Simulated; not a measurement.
Relaxed TiS2 (CdI2 type):

```
TiS2
1.0
    6.72118     0.00000     0.00000
   -1.68029     2.91036     0.00000
    0.00000     0.00000     5.52244
Ti S
2 4
Direct
  0.00000   0.00000   0.00000
  0.50000   0.00000   0.00000
  0.16667   0.66667   0.25857
  0.66667   0.66667   0.25857
  0.33333   0.33333   0.74143
  0.83333   0.33333   0.74143
```

These are PBE-D3(BJ) (plane waves to 420 eV, PAW, scalar-relativistic) values and carry that method's errors. k mesh 13×13×7 (Γ-centred), Fermi-Dirac smearing 0.05 eV. With partly filled bands, energies and forces of such displacements shift with the k mesh and the smearing. At this level the bands of TiS2 touch or barely overlap. TiS2 is run without spin polarisation. TiS2 was relaxed with its symmetry unable to fall.

One atom of the cell was then moved (with its periodic images), all else fixed, and the forces (eV/Å) came out as:

```csv
atom,Fx,Fy,Fz
Ti1,0.221,0.127,0.787
Ti2,-0.207,-0.120,0.481
S3,0.004,0.002,-1.776
S4,-0.008,-0.005,-0.065
S5,-0.088,-0.051,0.284
S6,0.079,0.045,0.289
```

Problem. Which atom was moved, and by which vector (Å)?

Solution. S3, by (0.00, 0.00, 0.19), 0.19 Å in all.

(For displaced atoms, the force is minus the slope of the energy, and its curvature is a force constant, which sets phonon frequencies.)
